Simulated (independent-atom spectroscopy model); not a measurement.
# X-ray reflectivity of Nb / CdTe / La / InP

Simulated: specular X-ray reflectivity by Parratt recursion with Névot-Croce roughness and Henke factors; no beam divergence or background; θ is the grazing angle of incidence, not 2θ. Photon energy 17479.3 eV; layers from the top.

| layer | density (g/cm³) | thickness (nm) | roughness of its top (nm) |
| --- | --- | --- | --- |
| Nb | 7.38 | 7.93 | 0.52 |
| CdTe | 4.99 | 5.33 | 0.32 |
| La | 6.05 | 5.62 | 0.93 |
| InP | 4.81 | substrate | 0.25 |

| θ (°) | log₁₀ R |
| --- | --- |
| 0.07 | -0.01 |
| 0.09 | -0.01 |
| 0.11 | -0.01 |
| 0.13 | -0.03 |
| 0.15 | -0.19 |
| 0.17 | -0.57 |
| 0.19 | -0.76 |
| 0.21 | -0.87 |
| 0.23 | -1.13 |
| 0.25 | -1.58 |
| 0.27 | -2.27 |
| 0.29 | -2.61 |
| 0.31 | -2.47 |
| 0.33 | -2.50 |
| 0.35 | -2.58 |
| 0.37 | -2.55 |
| 0.39 | -2.50 |
| 0.41 | -2.55 |
| 0.43 | -2.71 |
| 0.45 | -2.95 |
| 0.47 | -3.15 |
| 0.49 | -3.27 |
| 0.51 | -3.43 |
| 0.53 | -3.79 |
| 0.55 | -4.35 |
| 0.57 | -4.02 |
| 0.59 | -3.65 |
| 0.61 | -3.52 |
| 0.63 | -3.57 |
| 0.65 | -3.72 |
| 0.67 | -3.87 |
| 0.69 | -3.93 |
| 0.71 | -3.99 |
| 0.73 | -4.16 |
| 0.75 | -4.56 |
| 0.77 | -5.37 |
| 0.79 | -5.26 |
| 0.81 | -4.79 |
| 0.83 | -4.69 |
| 0.85 | -4.76 |
| 0.87 | -4.78 |
| 0.89 | -4.66 |
| 0.91 | -4.56 |
| 0.93 | -4.57 |
| 0.95 | -4.74 |
| 0.97 | -5.09 |
| 0.99 | -5.70 |
| 1.01 | -6.20 |
| 1.03 | -6.05 |
| 1.05 | -6.24 |

The reflectivity stays below one half from 0.17° on. Away from its ends the grid shows 6 minima deeper than 0.02 in log₁₀ R, and log₁₀ R is -6.2 at 1.05°.
